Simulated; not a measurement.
The cell below belongs to a search over invented structures; it isn't taken from experiment.

Input and command of a plane-wave DFT calculation:

```yaml
crystal:
  lattice:
    - [3.1389675095, 0.0, 0.0]
    - [0.0, 3.9244501785, 0.0]
    - [0.0, 0.0, 6.1884553333]
  atoms:
    - { symbol: Ta, position: [0.0, 0.0, 0.5] }
    - { symbol: Pb, position: [0.5, 0.5, 0.0] }
    - { symbol: O, position: [0.5, 0.0, 0.2847729875] }
    - { symbol: O, position: [0.5, 0.0, 0.7152270125] }
    - { symbol: O, position: [0.0, 0.5, 0.5] }
basis:
  ecutwfc: 500
kpoints:
  mp_grid: { grid: [10, 8, 6] }
hamiltonian:
  xc: r2scan
scf:
  occupations: { method: gaussian, width: 0.1 }
output:
  forces: true
  stress: true
  eigenvalues: true
```

```bash
dft run input.yaml --threads 1 --pin off --max-ram 2560MiB --backend cpu --events-out ev --progress --plain --runs-dir out
```

Processor: AMD EPYC (Zen 3), 1 thread, on a host shared with other jobs.

Problem. How long does it run, and how much memory does it take?

Solution. About 75 s, peak memory 0.7 GiB. It solves 28 bands at 120 k points (after reduction by symmetry) with about 1959 plane waves, in 8 SCF iterations.
